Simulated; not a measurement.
**PbO2 and its competing phases**

Theory: DFT PBE, scalar-relativistic, plane waves, PAW. All cells share a 420 eV cutoff and Γ-centred k meshes spaced at most about 0.3 Å⁻¹ (about 0.25 or finer for metals, 2π included). No spin polarisation.

Energies over the elements count from the elements' standard structures at the same level (O₂ as a molecule), with no fitted energy shifts.

These are static total energies at zero pressure. These runs have no spin–orbit coupling, which can matter for Pb.

The competitors are the elements and 5 reference phases of this chemical system (from databases or known types: Pb2O, Pb2O3, Pb3O4, PbO, PbO2), relaxed at the same level; other known phases may be missing.

The candidate was reached from: perovskite family, tilts a0a0c-, rock order on A.

```
CELL_PARAMETERS angstrom
-2.95799 2.95799 4.22311
2.95799 -2.95799 4.22311
2.95799 2.95799 -4.22311
ATOMIC_POSITIONS crystal
Pb 0.00000 0.00000 0.00000
Pb 0.25000 0.75000 0.50000
Pb 0.75000 0.25000 0.50000
O 0.63619 0.96632 0.00000
O 0.36381 0.36381 0.33013
O 0.50000 0.00000 0.50000
O 0.96632 0.63619 0.00000
O 0.03368 0.03368 0.66987
O 0.00000 0.50000 0.50000
```

**Question.** Is it stable, and against what?

**Answer.** Not the lowest form: another structure of the same formula lies lower. Its formation energy is -0.533 eV/atom. The lowest competing phase at this composition is this:

```csv
phase,space group,source,share of atoms,ΔE_f (eV/atom)
PbO2,P4_2/mnm (No. 136),Materials Project,1.0000,-0.793
```

The candidate lies 0.26 eV/atom above this phase. The candidate matches no cell in the subsets of the Crystallography Open Database and the Materials Project at hand. The margin is far too high for a likely synthesis.
